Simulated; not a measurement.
This Li₃Cu structure is the end of a relaxation. The cell was found from a structure generator's guess, not taken from experiment.

Level of theory: DFT PBE, scalar-relativistic, plane waves, PAW. Cutoff 420 eV, Γ-centred mesh, Gaussian smearing, no spin polarisation.

```
CELL_PARAMETERS angstrom
-2.52642 2.52642 2.52642
2.52642 -2.52642 2.52642
2.52642 2.52642 -2.52642
ATOMIC_POSITIONS crystal
Li 0.00000 0.50000 0.50000
Li 0.50000 0.00000 0.50000
Li 0.50000 0.50000 0.00000
Cu 0.00000 0.00000 0.00000
```

Energies over the elements count from the elements' standard structures at the same level, with no fitted energy shifts.

(1) Find its symmetry and describe it.

(2) How far does it lie from the elements in energy?

(3) Is it a metal?

Results:

(1) Im-3m (No. 229). Conventional cell: a = 5.053 Å. Li is surrounded by 2 Cu at 2.53 Å and 4 Li at 2.53 Å; Cu is surrounded by 6 Li at 2.53 Å.

(2) +0.18 eV/atom. The separate elements lie lower, so it is unstable against them.

(3) Yes, bands cross the Fermi level on the 14×14×14 mesh.

The last run used a 14×14×14 mesh for its 4-atom cell and Gaussian smearing of 0.10 eV. Symmetry constrained the relaxation, so the result can be a saddle point.

Wall times with 4 atoms in the input, where recorded: PBE single point, 1.2 s; PBE cell relaxation (2 runs), 5.2 to 27 s each. They ran on one thread of Arm Neoverse V1. This isn't a like-for-like benchmark. The hosts were shared with other jobs. The program was a development build.
